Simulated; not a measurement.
hypothetical WGe (rock salt)

```
CELL_PARAMETERS angstrom
      0.00000     2.54883     2.54883
      2.54883     0.00000     2.54883
      2.54883     2.54883     0.00000
ATOMIC_POSITIONS crystal
  Ge 0.00000 0.00000 0.00000
  W  0.50000 0.50000 0.50000
```

E(V) scan at fixed shape, V₀ the volume above. Symmetry pins the atoms to their sites.

These are PBEsol (plane waves to 420 eV, PAW, scalar-relativistic) values and carry that method's errors. k mesh 17×17×17 (Γ-centred), Fermi-Dirac smearing 0.05 eV. The energy includes the smearing's −TS. Compression counts positive. Spin-orbit coupling is left out, though W is heavy. WGe is run without spin polarisation. WGe was placed on the rocksalt prototype; in this space group it isn't among the measured cells at hand, so it is a hypothetical phase, unless it forms under other conditions. WGe was relaxed with its symmetry unable to fall. The zero of ΔE is the relaxed starting cell. The last digit holds for this mesh only.

```csv
V (Å³/atom),ΔE (meV/atom)
15.565,39.4
15.731,26.8
15.896,16.9
16.062,withheld
16.227,4.1
16.393,1.0
16.559,0.0
16.724,0.9
16.890,3.7
17.055,8.2
17.221,14.4
17.387,22.2
17.552,31.4
```

**Question.** Fit a third-order Birch-Murnaghan form (E₀, V₀, B₀, B₀′ free) to the given rows and predict ΔE at V = 16.062.

**Answer.** Least squares on the 12 given rows: ΔE = E₀ + (9V₀B₀/16)·y²·[2 + (B₀′ − 4)y], y = (V₀/V)^(2/3) − 1, with V₀ = 16.561 Å³/atom, B₀ = 188.5 GPa (160.2 GPa = 1 eV/Å³; the term in eV is multiplied by 1000), B₀′ = 4.41, E₀ = -0.02 meV/atom; root-mean-square residual 0.01 meV/atom. At 16.062 the fit gives 9.3 meV/atom; the calculation gives 9.3 meV/atom, the same to the digits shown. For the pressure the fit gives 6.2 GPa against the computed 6.2 GPa.

(Under strain, the slope of the energy per volume gives the stress and its curvature an elastic modulus.)
